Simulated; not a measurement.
**What DFT gives for Sr2InPt2**

```yaml
crystal:
  lattice:
    - [-2.27885, 2.96631, 4.59178]
    - [4.55770, 0.00000, 0.00000]
    - [2.27885, 2.96631, -4.59178]
  atoms:
    - { symbol: Pt, position: [0.73034, 0.50000, 0.73034] }
    - { symbol: Pt, position: [0.26966, 0.50000, 0.26966] }
    - { symbol: In, position: [0.00000, 0.00000, 0.00000] }
    - { symbol: Sr, position: [0.69995, 0.19995, 0.30005] }
    - { symbol: Sr, position: [0.30005, 0.80005, 0.69995] }
```

The numbers come from plane-wave PAW DFT: PBE, no spin polarisation, 420 eV, 8×8×8 Γ-centred k points, cold occupations (width 0.2168 eV). Nothing was relaxed.

Question: What happens at the Fermi level?

Answer: It is a metal, with about 2.5 states/eV a cell as the mean within 0.25 eV of the Fermi level, mostly In p (47 %) and Pt d (19 %).

Question: Is the cell too large or too small?

Answer: The pressure is 2.3 GPa (compression positive), so with the atoms held at these fractions the cell would first expand. The principal stresses 1.6, 2.4, 2.9 GPa differ, so its shape would change too.

Question: Where is the largest force?

Answer: The largest is on Pt1 (and as large on other atoms): 0.13 eV/Å, components (0.00, 0.13, 0.00). It makes 180° with the line to a nearest neighbour, Pt2 at 2.73 Å, pointing away from it.

Question: Give the Bader charges.

Answer: Bader charges in e: Sr +1.27, In +0.04, Pt -1.29. In the mean Sr gives up most and Pt takes most.

Origin: a known structure type with other elements, at an estimated volume, so it need not be a known compound. Caveats: wide smearing.

The run behind this (5 atoms in its input) needed 67 s (wall time) on one thread (processor not recorded). The program was a development build.
